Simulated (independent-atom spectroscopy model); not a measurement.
## Pr₂TeO₂: electron backscattering and penetration

Material: Pr₂TeO₂, density 6.93 g/cm³ (from a cell in the Crystallography Open Database). Simulated by single-scattering Monte Carlo in a thick homogeneous target (6000 tracks per energy, so values carry statistical noise): Dirac partial-wave elastic cross sections of free atoms and continuous slowing down by the Joy-Luo formula, without straggling or secondary electrons. Tracks are followed down to 3 % of the beam energy or 100 eV, whichever is larger.

Beam tilt 0° from the normal.

| beam (keV) | backscatter coefficient | mean exit energy / beam energy | depth holding 99 % of tracks (nm) | median deposition depth (nm) | radius holding 90 % of exits (nm) |
| --- | --- | --- | --- | --- | --- |
| 3 | 0.39 | 0.73 | 80 | 23 | 36 |
| 5 | 0.38 | 0.73 | 160 | 48 | 80 |
| 15 | 0.39 | 0.74 | 890 | 260 | 450 |

Run: 0.78 s of CPU time on 1 thread of Intel(R) Xeon(R) Processor @ 2.60GHz (shared host), peak memory 0.87 GiB.
